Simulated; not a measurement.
Question: Bulk modulus by a P(V) fit from LDA minus that from r²SCAN (% of the latter), each on its own relaxed cell (plane waves, PAW; no spin–orbit coupling, no Hubbard U), over 20 phases of the class «crystals with elements from indium on»: what sign and size do you expect?

Answer: Mean 15 %, median 7 %, mean absolute 15 %; eight in ten lie between 5 and 31 %, and 100 % are above zero.

Some cases that may be named, with their rank among the 20 from the lowest: HfO2, rutile 4 % (rank 1); InP, zinc blende 4 % (rank 2); HfN, rock salt 7 % (rank 10); La2O3, La2O3 or Ni2Al3 type 7 % (rank 11); BaTiO3, P4mm (Ba on 1b, Ti on 1a, O on 2c, O on 1a) 35 % (rank 19); Sb, A7 (α-As type) 71 % (rank 20).

The phases are those computed here (of each formula those with measured values and the lowest at some level), not a balanced benchmark, and neither functional is the truth. Pairs that end in unlike spin orders or unlike minima (c/a over 6 % apart, 30 % for weakly bound crystals), magnets with 4f shells, solids of gases and phases set aside for tests are left out.

1 are weakly bound layers, chains or molecules.

Not the usual ambient phase: HfO2, rutile. Unstable at this level: BaTiO3, P4mm (Ba on 1b, Ti on 1a, O on 2c, O on 1a) with LDA; BaTiO3, P4mm (Ba on 1b, Ti on 1a, O on 2c, O on 1a) with r²SCAN. All cells were relaxed under the symmetry of their starts (and spin orders); stability against distortions was not tested throughout. Named crystals with no word on spin ran without spin polarisation. Spin–orbit coupling is left out wherever it is not named.

Potentials: the earlier of the program's two PAW sets. The files were generated under PBE; for other functionals the program regenerates the frozen cores, and for LDA and PBEsol the local potential too.

The program is a plane-wave DFT code.
